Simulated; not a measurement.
Data:

CdIn2O4:
```cif
data_Cd2In4O8
_chemical_formula_sum 'In4 Cd2 O8'
_space_group_name_H-M_alt 'P 1'
_space_group_IT_number 1
_cell_length_a 6.50606
_cell_length_b 6.50606
_cell_length_c 6.50606
_cell_angle_alpha 60.000
_cell_angle_beta 60.000
_cell_angle_gamma 60.000
loop_
_space_group_symop_operation_xyz
  'x, y, z'
loop_
_atom_site_label
_atom_site_type_symbol
_atom_site_fract_x
_atom_site_fract_y
_atom_site_fract_z
_atom_site_occupancy
In1 In 0.62500 0.62500 0.62500 1
In2 In 0.12500 0.62500 0.62500 1
In3 In 0.62500 0.12500 0.62500 1
In4 In 0.62500 0.62500 0.12500 1
Cd1 Cd 0.25000 0.25000 0.25000 1
Cd2 Cd 0.00000 0.00000 0.00000 1
O1 O 0.86188 0.86188 0.86188 1
O2 O 0.41437 0.86188 0.86188 1
O3 O 0.86188 0.41437 0.86188 1
O4 O 0.86188 0.86188 0.41437 1
O5 O 0.38812 0.38812 0.38812 1
O6 O 0.83563 0.38812 0.38812 1
O7 O 0.38812 0.83563 0.38812 1
O8 O 0.38812 0.38812 0.83563 1
```

This is the r²SCAN-relaxed structure.

**Question.** All from the unnamed program at the r²SCAN level (PAW), unless another level is named. Predict the Bader charges.

**Answer.** In +1.93, Cd +1.28, O -1.29 e.

Space group Fd-3m (spinel). The r²SCAN relaxation kept the symmetry of its start.

Potentials: the later of the program's two PAW sets.
